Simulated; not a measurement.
# KH: vibrational free energy, entropy and heat capacity

Method: DFT PBE, scalar-relativistic, plane waves, PAW. Plane waves to 420 eV; Γ-centred k mesh 10×10×4; fixed occupations. No spin polarisation. Phonons by linear response, acoustic sum rule imposed.

Equilibrium structure at this level:
```xyz
4
Lattice="3.9289 0.0000 0.0000 -1.9644 3.4025 0.0000 0.0000 0.0000 6.8540" Properties=species:S:1:pos:R:3 pbc="T T T"
K     1.9644    1.1342    5.1405
K     0.0000    2.2683    1.7135
H     0.0000    0.0000    0.0000
H     0.0000    0.0000    3.4270
```

The structure comes from a generated guess, relaxed at this level; another structure or a mixture of phases may lie lower. The q mesh is coarse, so values between its points are rough.

Force constants from linear response on a 2×2×1 q mesh, interpolated to a fine mesh.

Phonon density of states, in bins of 20 cm⁻¹:
```tsv
bin centre (cm⁻¹)	share of modes (%)
10	0.1
30	0.7
50	2.4
70	7.7
90	17.0
110	9.4
130	11.7
150	1.0
170	0.0
190	0.0
210	0.0
230	0.0
250	0.0
270	0.0
290	0.0
310	0.0
330	0.0
350	0.0
370	0.0
390	0.4
410	1.2
430	2.3
450	6.2
470	6.2
490	4.0
510	3.1
530	2.4
550	2.7
570	2.4
590	2.1
610	0.6
630	1.0
650	2.0
670	3.1
690	2.7
710	2.6
730	2.6
750	1.5
770	0.7
790	0.2
```

Q: What is the zero-point energy per atom?

A: 61.3 meV.

Q: How large are the vibrational entropy and heat capacity at 300 K?

A: S = 3.14 k_B and C_V = 2.32 k_B per atom, 77 % of the Dulong–Petit value.

Q: Tabulate them against temperature.

A:
```tsv
T (K)	F_vib (meV/atom)	S (k_B/atom)	C_V (k_B/atom)
100	57.2	1.18	1.32
200	42.1	2.28	1.91
300	18.6	3.14	2.32
400	-11.6	3.84	2.56
500	-47.3	4.43	2.70
600	-87.6	4.93	2.78
700	-132.0	5.36	2.83
800	-179.9	5.74	2.87
900	-230.9	6.08	2.90
1000	-284.6	6.39	2.92
```

The PBE phonon run behind this took 2.9 min of wall time on one thread of Arm Neoverse V2, with a peak memory of 0.85 GiB. Launch command: `dft run input.yaml --threads 1 --pin off --max-ram 2048MiB --backend cpu --events-out ev --progress --plain --runs-dir out`. The host was shared with other jobs. The program was a development build.
